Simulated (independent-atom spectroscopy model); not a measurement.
Simulated: specular X-ray reflectivity by Parratt recursion with Névot-Croce roughness and Henke factors; no beam divergence or background; θ is the grazing angle of incidence, not 2θ. Photon energy 8047.8 eV (λ = 1.5406 Å).

Question: A film of WS₂ lies on SrTiO₃ (density 5.12 g/cm³, roughness 0.57 nm). What thickness, density and surface roughness give this curve?

| θ (°) | log₁₀ R |
| --- | --- |
| 0.1 | -0.02 |
| 0.15 | -0.03 |
| 0.2 | -0.04 |
| 0.25 | -0.06 |
| 0.3 | -0.10 |
| 0.35 | -0.35 |
| 0.4 | -0.74 |
| 0.45 | -1.30 |
| 0.5 | -1.78 |
| 0.55 | -1.86 |
| 0.6 | -1.89 |
| 0.65 | -2.03 |
| 0.7 | -2.28 |
| 0.75 | -2.59 |
| 0.8 | -2.81 |
| 0.85 | -2.82 |
| 0.9 | -2.80 |
| 0.95 | -2.86 |
| 1 | -3.01 |
| 1.05 | -3.24 |
| 1.1 | -3.47 |
| 1.15 | -3.55 |
| 1.2 | -3.52 |
| 1.25 | -3.51 |
| 1.3 | -3.57 |
| 1.35 | -3.73 |
| 1.4 | -3.93 |
| 1.45 | -4.11 |
| 1.5 | -4.15 |
| 1.55 | -4.12 |
| 1.6 | -4.12 |
| 1.65 | -4.19 |
| 1.7 | -4.33 |
| 1.75 | -4.52 |
| 1.8 | -4.66 |
| 1.85 | -4.69 |
| 1.9 | -4.67 |
| 1.95 | -4.68 |
| 2 | -4.76 |
| 2.05 | -4.89 |
| 2.1 | -5.05 |
| 2.15 | -5.17 |
| 2.2 | -5.21 |
| 2.25 | -5.21 |
| 2.3 | -5.23 |
| 2.35 | -5.30 |
| 2.4 | -5.43 |
| 2.45 | -5.57 |
| 2.5 | -5.68 |
| 2.55 | -5.73 |
| 2.6 | -5.74 |
| 2.65 | -5.77 |
| 2.7 | -5.85 |
| 2.75 | -5.97 |
| 2.8 | -6.10 |
| 2.85 | -6.20 |
| 2.9 | -6.25 |
| 2.95 | -6.28 |
| 3 | -6.33 |
| 3.05 | -6.40 |

Answer: The curve was made with thickness 12.5 nm, density 7.19 g/cm³ and roughness 0.43 nm. In a fit the fringe spacing fixes the thickness, the fringe contrast, and the critical angle where the film's is the higher one, the density, and the decay at high angle the roughness. Three successive clear minima on this grid, from 0.85° to 1.5°, give λ/(2Δsin θ) ≈ 14 nm without a refraction correction.
